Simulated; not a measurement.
Tb:
```
Tb
1.0
    1.72214     0.99428     8.33708
   -1.72214     0.99428     8.33708
    0.00000    -1.98856     8.33708
Tb
3
Direct
  0.00000   0.00000   0.00000
  0.77759   0.77759   0.77759
  0.22241   0.22241   0.22241
```
The run started spin-polarised and ended ferromagnetic.

Relaxed with PBEsol.

**Question.** Which orbitals make up the states near the Fermi level in PBEsol (plane waves, PAW)?

**Answer.** Within 0.5 eV of the Fermi level: Tb 4f 83 %, Tb 5d 15 %. Projections are on Löwdin-orthogonalised atomic valence shells; empty p or d shells of many metals are not among them.

**Question.** Tabulate the density of states.

**Answer.** States/eV per cell of 3 atoms, in 0.25 eV bins, energy from the Fermi level.

| E (eV) | total | Tb 4f | Tb 5d | Tb 6s |
|---|---|---|---|---|
| -5.20 | 0.00 | 0.00 | 0.00 | 0.00 |
| -4.95 | 0.04 | 0.00 | 0.00 | 0.04 |
| -4.70 | 0.10 | 0.00 | 0.00 | 0.08 |
| -4.45 | 4.80 | 4.59 | 0.01 | 0.15 |
| -4.20 | 59.92 | 59.40 | 0.04 | 0.21 |
| -3.95 | 11.21 | 10.85 | 0.04 | 0.25 |
| -3.70 | 9.16 | 8.77 | 0.05 | 0.27 |
| -3.45 | 0.46 | 0.01 | 0.08 | 0.31 |
| -3.20 | 0.53 | 0.00 | 0.12 | 0.35 |
| -2.95 | 0.64 | 0.00 | 0.18 | 0.39 |
| -2.70 | 0.79 | 0.00 | 0.28 | 0.42 |
| -2.45 | 1.07 | 0.00 | 0.50 | 0.47 |
| -2.20 | 1.82 | 0.01 | 1.14 | 0.53 |
| -1.95 | 2.37 | 0.02 | 1.65 | 0.53 |
| -1.70 | 2.88 | 0.03 | 2.17 | 0.49 |
| -1.45 | 3.15 | 0.06 | 2.51 | 0.40 |
| -1.20 | 3.37 | 0.11 | 2.78 | 0.31 |
| -0.95 | 3.50 | 0.24 | 2.93 | 0.20 |
| -0.70 | 3.44 | 0.32 | 2.87 | 0.14 |
| -0.45 | 6.04 | 2.17 | 3.63 | 0.12 |
| -0.20 | 11.60 | 7.90 | 3.40 | 0.16 |
| 0.05 | 21.38 | 18.73 | 2.38 | 0.15 |
| 0.30 | 33.18 | 29.92 | 3.00 | 0.15 |
| 0.55 | 25.61 | 21.93 | 3.33 | 0.19 |
| 0.80 | 4.08 | 0.87 | 2.94 | 0.15 |
| 1.05 | 4.76 | 0.51 | 3.86 | 0.23 |
| 1.30 | 4.80 | 0.27 | 4.01 | 0.31 |
| 1.55 | 4.18 | 0.18 | 3.54 | 0.28 |
| 1.80 | 4.29 | 0.17 | 3.69 | 0.26 |
| 2.05 | 5.49 | 0.14 | 4.71 | 0.39 |
| 2.30 | 5.07 | 0.08 | 4.45 | 0.31 |
| 2.55 | 3.38 | 0.05 | 2.91 | 0.20 |
| 2.80 | 3.76 | 0.06 | 3.30 | 0.23 |

Space group R-3m (9R (Sm type)). The first step of the workflow began from a Materials Project structure, measured or hypothetical; the Crystallography Open Database copy checked does not list it. It is not the phase usual at ambient conditions (space group No. 194). The cell was relaxed with PBEsol under the symmetry of its start; its stability against distortions is not shown here. The final state is ferromagnetic, the only order run, not a proven ground state. The 4f shell is in the valence, and the state reached may lie above the lowest one. No Hubbard U is applied, and PBEsol then puts the partly filled minority-spin 4f states at the Fermi level. This is a failure of semilocal functionals: in real terbium the 4f states are localised and lie away from the Fermi level, where the 5d and 6s bands form the metal's states. Scalar-relativistic: spin–orbit coupling is off unless named, which matters more the heavier the elements.

Potentials: the later of the program's two PAW sets.
